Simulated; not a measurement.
A relaxation computed with an electronic-structure code, from input to last step.

```yaml
crystal:
  lattice:
    - [5.414096088, 0.0, 0.0]
    - [0.0, 5.414096088, 0.0]
    - [0.0, 0.0, 5.414096088]
  atoms:
    - { symbol: Se, position: [0.0, 0.0, 0.0], spin: -0.56 }
    - { symbol: Se, position: [0.5, 0.5, 0.5], spin: -0.56 }
    - { symbol: O, position: [0.0, 0.5, 0.25], spin: 1.54 }
    - { symbol: O, position: [0.0, 0.5, 0.75], spin: 1.54 }
    - { symbol: O, position: [0.25, 0.0, 0.5], spin: 1.54 }
    - { symbol: O, position: [0.75, 0.0, 0.5], spin: 1.54 }
    - { symbol: O, position: [0.5, 0.75, 0.0], spin: 1.54 }
    - { symbol: O, position: [0.5, 0.25, 0.0], spin: 1.54 }
basis:
  ecutwfc: 420
kpoints:
  mp_grid: { grid: [4, 4, 4] }
hamiltonian:
  xc: pbe
scf:
  occupations: { method: gaussian, width: 0.1 }
  lower_state_search: "off"
output:
  forces: true
  stress: true
  eigenvalues: true
  populations: true
magnetization:
  spin_polarized: true
relax:
  adjacent_minimum: "off"
  f_tol: 0.04
  max_steps: 70
  cell: { stress_tol: 0.4 }
```

```bash
dft run input.yaml --threads 1 --pin off --max-ram 2560MiB --backend cpu --events-out ev --progress --plain --runs-dir out
```

These are results of an electronic-structure code, DFT PBE, scalar-relativistic, plane waves, PAW, not measurements.

Of 11 frames 10 are shown, positions in Å and forces in eV/Å; the SCF threshold varies from step to step. Steps run on the plane waves of an earlier cell, with a Pulay correction in the pressure. The basis is chosen afresh for the last frame, the zero of the energies, and at times for earlier ones too; energy and pressure step there, also at an unchanged geometry. Here that happened at step 9 (6 meV/atom, -0.8 GPa); the frames before carry an error of that size.

```xyz
8
Lattice="5.4141 0.0000 0.0000 0.0000 5.4141 0.0000 0.0000 0.0000 5.4141" Properties=species:S:1:pos:R:3:forces:R:3 pbc="T T T" step=1 free_energy_over_end_meV_per_atom=1361.78 pressure_GPa=-13.65
Se    0.0000    0.0000    0.0000    0.0000    0.0000    0.0000
Se    2.7070    2.7070    2.7070    0.0000    0.0000    0.0000
O     0.0000    2.7070    1.3535    0.0000    0.0000    0.0000
O     0.0000    2.7070    4.0606    0.0000    0.0000    0.0000
O     1.3535    0.0000    2.7070    0.0000    0.0000    0.0000
O     4.0606    0.0000    2.7070    0.0000    0.0000    0.0000
O     2.7070    4.0606    0.0000    0.0000    0.0000    0.0000
O     2.7070    1.3535    0.0000    0.0000    0.0000    0.0000
8
Lattice="5.1502 0.0000 0.0000 0.0000 5.1502 0.0000 0.0000 0.0000 5.1502" Properties=species:S:1:pos:R:3:forces:R:3 pbc="T T T" step=2 free_energy_over_end_meV_per_atom=1078.49 pressure_GPa=-18.53
Se    0.0000    0.0000    0.0000    0.0000    0.0000    0.0000
Se    2.5751    2.5751    2.5751    0.0000    0.0000    0.0000
O     0.0000    2.5751    1.2875    0.0000    0.0000    0.0000
O     0.0000    2.5751    3.8626    0.0000    0.0000    0.0000
O     1.2875    0.0000    2.5751    0.0000    0.0000    0.0000
O     3.8626    0.0000    2.5751    0.0000    0.0000    0.0000
O     2.5751    3.8626    0.0000    0.0000    0.0000    0.0000
O     2.5751    1.2875    0.0000    0.0000    0.0000    0.0000
8
Lattice="4.8862 0.0000 0.0000 0.0000 4.8862 0.0000 0.0000 0.0000 4.8862" Properties=species:S:1:pos:R:3:forces:R:3 pbc="T T T" step=3 free_energy_over_end_meV_per_atom=751.24 pressure_GPa=-21.99
Se    0.0000    0.0000    0.0000    0.0000    0.0000    0.0000
Se    2.4431    2.4431    2.4431    0.0000    0.0000    0.0000
O     0.0000    2.4431    1.2216    0.0000    0.0000    0.0000
O     0.0000    2.4431    3.6647    0.0000    0.0000    0.0000
O     1.2216    0.0000    2.4431    0.0000    0.0000    0.0000
O     3.6647    0.0000    2.4431    0.0000    0.0000    0.0000
O     2.4431    3.6647    0.0000    0.0000    0.0000    0.0000
O     2.4431    1.2216    0.0000    0.0000    0.0000    0.0000
8
Lattice="4.6223 0.0000 0.0000 0.0000 4.6223 0.0000 0.0000 0.0000 4.6223" Properties=species:S:1:pos:R:3:forces:R:3 pbc="T T T" step=4 free_energy_over_end_meV_per_atom=377.27 pressure_GPa=-26.45
Se    0.0000    0.0000    0.0000    0.0000    0.0000    0.0000
Se    2.3111    2.3111    2.3111    0.0000    0.0000    0.0000
O     0.0000    2.3111    1.1556    0.0000    0.0000    0.0000
O     0.0000    2.3111    3.4667    0.0000    0.0000    0.0000
O     1.1556    0.0000    2.3111    0.0000    0.0000    0.0000
O     3.4667    0.0000    2.3111    0.0000    0.0000    0.0000
O     2.3111    3.4667    0.0000    0.0000    0.0000    0.0000
O     2.3111    1.1556    0.0000    0.0000    0.0000    0.0000
8
Lattice="4.3583 0.0000 0.0000 0.0000 4.3583 0.0000 0.0000 0.0000 4.3583" Properties=species:S:1:pos:R:3:forces:R:3 pbc="T T T" step=5 free_energy_over_end_meV_per_atom=80.39 pressure_GPa=-17.36
Se    0.0000    0.0000    0.0000    0.0000    0.0000    0.0000
Se    2.1792    2.1792    2.1792    0.0000    0.0000    0.0000
O     0.0000    2.1792    1.0896    0.0000    0.0000    0.0000
O     0.0000    2.1792    3.2688    0.0000    0.0000    0.0000
O     1.0896    0.0000    2.1792    0.0000    0.0000    0.0000
O     3.2688    0.0000    2.1792    0.0000    0.0000    0.0000
O     2.1792    3.2688    0.0000    0.0000    0.0000    0.0000
O     2.1792    1.0896    0.0000    0.0000    0.0000    0.0000
8
Lattice="4.1905 0.0000 0.0000 0.0000 4.1905 0.0000 0.0000 0.0000 4.1905" Properties=species:S:1:pos:R:3:forces:R:3 pbc="T T T" step=7 free_energy_over_end_meV_per_atom=-3.65 pressure_GPa=-2.51
Se    0.0000    0.0000    0.0000    0.0000    0.0000    0.0000
Se    2.0952    2.0952    2.0952    0.0000    0.0000    0.0000
O     0.0000    2.0952    1.0476    0.0000    0.0000    0.0000
O     0.0000    2.0952    3.1429    0.0000    0.0000    0.0000
O     1.0476    0.0000    2.0952    0.0000    0.0000    0.0000
O     3.1429    0.0000    2.0952    0.0000    0.0000    0.0000
O     2.0952    3.1429    0.0000    0.0000    0.0000    0.0000
O     2.0952    1.0476    0.0000    0.0000    0.0000    0.0000
8
Lattice="4.1705 0.0000 0.0000 0.0000 4.1705 0.0000 0.0000 0.0000 4.1705" Properties=species:S:1:pos:R:3:forces:R:3 pbc="T T T" step=8 free_energy_over_end_meV_per_atom=-5.43 pressure_GPa=-0.02
Se    0.0000    0.0000    0.0000    0.0000    0.0000    0.0000
Se    2.0852    2.0852    2.0852    0.0000    0.0000    0.0000
O     0.0000    2.0852    1.0426    0.0000    0.0000    0.0000
O     0.0000    2.0852    3.1279    0.0000    0.0000    0.0000
O     1.0426    0.0000    2.0852    0.0000    0.0000    0.0000
O     3.1279    0.0000    2.0852    0.0000    0.0000    0.0000
O     2.0852    3.1279    0.0000    0.0000    0.0000    0.0000
O     2.0852    1.0426    0.0000    0.0000    0.0000    0.0000
8
Lattice="4.1705 0.0000 0.0000 0.0000 4.1705 0.0000 0.0000 0.0000 4.1705" Properties=species:S:1:pos:R:3:forces:R:3 pbc="T T T" step=9 free_energy_over_end_meV_per_atom=0.09 pressure_GPa=-0.86
Se    0.0000    0.0000    0.0000    0.0000    0.0000    0.0000
Se    2.0852    2.0852    2.0852    0.0000    0.0000    0.0000
O     0.0000    2.0852    1.0426    0.0000    0.0000    0.0000
O     0.0000    2.0852    3.1279    0.0000    0.0000    0.0000
O     1.0426    0.0000    2.0852    0.0000    0.0000    0.0000
O     3.1279    0.0000    2.0852    0.0000    0.0000    0.0000
O     2.0852    3.1279    0.0000    0.0000    0.0000    0.0000
O     2.0852    1.0426    0.0000    0.0000    0.0000    0.0000
8
Lattice="4.1639 0.0000 0.0000 0.0000 4.1639 0.0000 0.0000 0.0000 4.1639" Properties=species:S:1:pos:R:3:forces:R:3 pbc="T T T" step=10 free_energy_over_end_meV_per_atom=-0.30 pressure_GPa=0.04
Se    0.0000    0.0000    0.0000    0.0000    0.0000    0.0000
Se    2.0820    2.0820    2.0820    0.0000    0.0000    0.0000
O     0.0000    2.0820    1.0410    0.0000    0.0000    0.0000
O     0.0000    2.0820    3.1229    0.0000    0.0000    0.0000
O     1.0410    0.0000    2.0820    0.0000    0.0000    0.0000
O     3.1229    0.0000    2.0820    0.0000    0.0000    0.0000
O     2.0820    3.1229    0.0000    0.0000    0.0000    0.0000
O     2.0820    1.0410    0.0000    0.0000    0.0000    0.0000
8
Lattice="4.1639 0.0000 0.0000 0.0000 4.1639 0.0000 0.0000 0.0000 4.1639" Properties=species:S:1:pos:R:3:forces:R:3 pbc="T T T" step=11 free_energy_over_end_meV_per_atom=0.00 pressure_GPa=-0.01
Se    0.0000    0.0000    0.0000    0.0000    0.0000    0.0000
Se    2.0820    2.0820    2.0820    0.0000    0.0000    0.0000
O     0.0000    2.0820    1.0410    0.0000    0.0000    0.0000
O     0.0000    2.0820    3.1229    0.0000    0.0000    0.0000
O     1.0410    0.0000    2.0820    0.0000    0.0000    0.0000
O     3.1229    0.0000    2.0820    0.0000    0.0000    0.0000
O     2.0820    3.1229    0.0000    0.0000    0.0000    0.0000
O     2.0820    1.0410    0.0000    0.0000    0.0000    0.0000
```

The start puts this composition into another compound's structure type, which needn't suit it. The cell shrinks from 19.8 to 9.0 Å³ an atom, so the end can be far from any stable crystal. At the end the space group is Pm-3n (tolerance 0.05 Å).

The run took 83 s on 1 thread of Intel(R) Xeon(R) 6975P-C (Granite Rapids) (shared host), peak memory 0.54 GiB.

The k mesh is coarse.